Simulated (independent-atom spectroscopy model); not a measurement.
## ZnH₂Se₂O₈: electron backscattering and penetration

Material: ZnH₂Se₂O₈, density 3.47 g/cm³ (from a DFT-relaxed cell). Monte Carlo simulation with 6000 electron tracks, free-atom Dirac elastic cross sections and the Joy-Luo stopping power; no straggling, secondaries or channelling.

Beam tilt 0° from the normal.

| beam (keV) | backscatter coefficient | mean exit energy / beam energy | depth holding 99 % of tracks (nm) | median deposition depth (nm) | radius holding 90 % of exits (nm) |
| --- | --- | --- | --- | --- | --- |
| 7 | 0.22 | 0.65 | 450 | 150 | 260 |
| 20 | 0.24 | 0.64 | 2600 | 860 | 1600 |
| 50 | 0.23 | 0.65 | 12000 | 4100 | 7300 |

Run: 1.9 s of CPU time on 1 thread of Intel(R) Xeon(R) Processor @ 2.60GHz (shared host), peak memory 0.87 GiB.
